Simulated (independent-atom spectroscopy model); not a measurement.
**V₃Se₄: neutron scattering length density**

Material: V₃Se₄, density 6.095 g/cm³ (from a cell in the Crystallography Open Database). Calculated from tabulated bound coherent scattering lengths (real part) and cross sections, with absorption scaled as 1/v; nuclear scattering only.

Wavelength 6 Å.

* Scattering length density: 2.39 × 10⁻⁶ Å⁻²
* Critical q: 0.0110 Å⁻¹
* Absorption coefficient: 1.62 cm⁻¹
* Incoherent coefficient: 0.129 cm⁻¹
* N × coherent cross section (no crystal structure): 0.250 cm⁻¹
* 1/e length, absorption and incoherent: 5.71 mm
* X-ray scattering length density at Cu Kα (rₑNΣf₁, Henke): 44.6 × 10⁻⁶ Å⁻²
